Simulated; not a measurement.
Relaxed TiSe$_{2}$ (CdI2 type):

```xyz
6
Lattice="7.0868 0.0000 0.0000 -1.7717 3.0687 0.0000 0.0000 0.0000 6.0755" Properties=species:S:1:pos:R:3 pbc="T T T"
Ti     0.0000     0.0000     0.0000
Ti     3.5434     0.0000     0.0000
Se     0.0000     2.0458     1.5212
Se     3.5434     2.0458     1.5212
Se     1.7717     1.0229     4.5542
Se     5.3151     1.0229     4.5542
```

In this cell atom 1 (Ti, nearest neighbour Se at 2.549 Å; its periodic images, 3.5 Å or more away, move with it) is moved by s along Cartesian [110], unit vector (0.707, 0.707, 0.000); all other atoms and the cell stay fixed.

These are r2SCAN+rVV10 (plane waves to 500 eV, PAW, scalar-relativistic) values and carry that method's errors. k mesh 6×12×6 (Γ-centred), Fermi-Dirac smearing 0.05 eV. Energies are smeared free energies. Left out: 2 of 11 points, with atoms too close for the PAW data. With partly filled bands, energies and forces of such displacements shift with the k mesh and the smearing. TiSe2 is run without spin polarisation. TiSe2 was relaxed with its symmetry unable to fall. The zero of ΔE is the undisplaced structure. The last digit holds for this mesh only.

```csv
s (Å),ΔE (meV/cell)
-0.608,1911.9
-0.456,984.7
-0.304,405.0
-0.152,withheld
0.000,0.0
0.152,withheld
0.304,405.0
0.456,984.7
0.608,1911.9
```

### Question
Fit an even polynomial form (powers 2, 4, 6) to the given rows and predict ΔE at s = -0.152.

### Answer
Least squares on the 7 given rows: ΔE = (4075)·s² + (3447)·s⁴ + (-1296)·s⁶, in meV/cell with s in Å; root-mean-square residual 0.03 meV/cell. At -0.152 the fit gives 96.0 meV/cell; the calculation gives 97.6 meV/cell, so the interpolation is off by -1.6 (-1.6 %). The quadratic term alone would give 94.1 meV/cell.

(For displaced atoms, the force is minus the slope of the energy, and its curvature is a force constant, which sets phonon frequencies.)
